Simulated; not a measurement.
In PBE+D3(BJ) in a plane-wave PAW code, BN in the hexagonal phase (P6/mmm; B on 1b, N on 1a) relaxes to a = 3.735 Å, c = 2.618 Å. B has 2 nearest neighbours from 1.31 Å (linear); N has 2 nearest neighbours from 1.31 Å (linear). Its formation energy from the elements is -0.40 eV/atom, with no fitted shifts.

It is gapped at this level: 2.56 eV (indirect). The valence maximum lies at A and the conduction minimum at L (3 equivalent valleys). Electrons at the band edge weigh 0.17, 1.0, 2.0 mₑ (principal values).

The start of the workflow was typed in or built on a structure type; neither database checked (COD, Materials Project) lists it. It is not the phase usual at ambient conditions (space group No. 186, 194, 216). Symmetry was held in the PBE+D3(BJ) relaxation; whether a distortion lowers the energy is not shown. The volume moved by 89 % from the start of the relaxation. Point labels and valley counts follow the cell and symmetry of the run, lower than the named group. The references are the lowest solids computed at this level, not always the standard phases (solids in place of the gases).

Potentials: the later of the program's two PAW sets.
